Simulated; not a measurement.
BaHfS₃ and its competing phases

Method: DFT PBE, scalar-relativistic, plane waves, PAW. All cells share a 420 eV cutoff and Γ-centred k meshes spaced at most about 0.3 Å⁻¹ (2π included). No spin polarisation.

The zero of energy is the elements' standard structures at the same level; no fitted shifts are applied.

Temperature and zero-point effects are left out. Spin–orbit coupling, which can matter for Hf, is left out. The reference form of S is held partly by dispersion forces, which this level lacks.

The competitors are the elements and 10 reference phases of this chemical system (from databases or known types, among them Ba2HfS4, Ba2S3, BaHfS3, BaS, BaS2, BaS3, Hf2S, HfS), relaxed at the same level; other known phases may be missing.

The candidate was reached from: perovskite family, tilts a0a0c+.

```cif
data_structure
_symmetry_space_group_name_H-M 'P4/mbm'
_symmetry_Int_Tables_number 127
_cell_length_a 6.9847
_cell_length_b 6.9847
_cell_length_c 5.0976
_cell_angle_alpha 90.000
_cell_angle_beta 90.000
_cell_angle_gamma 90.000
_cell_volume 248.69
loop_
_atom_site_label
_atom_site_type_symbol
_atom_site_symmetry_multiplicity
_atom_site_Wyckoff_symbol
_atom_site_fract_x
_atom_site_fract_y
_atom_site_fract_z
_atom_site_occupancy
Ba1 Ba 2 c 0.00000 0.50000 0.50000 1
Hf1 Hf 2 a 0.50000 0.50000 0.00000 1
S1 S 4 g 0.80084 0.30084 0.00000 1
S2 S 2 b 0.50000 0.50000 0.50000 1
```

Problem. Is it stable, and against what?

Solution. Not the lowest form: another structure of the same formula lies lower. Its formation energy is -1.848 eV/atom. The lowest competing phase at this composition is this:

```csv
phase,space group,source,share of atoms,ΔE_f (eV/atom)
BaHfS3,Pnma (No. 62),Materials Project,1.0000,-1.862
```

The candidate lies 14 meV/atom above this phase. The candidate matches no cell in the subsets of the Crystallography Open Database and the Materials Project at hand. That margin is within the range where metastable phases are often made. Whether it is a true minimum wasn't tested by phonons.
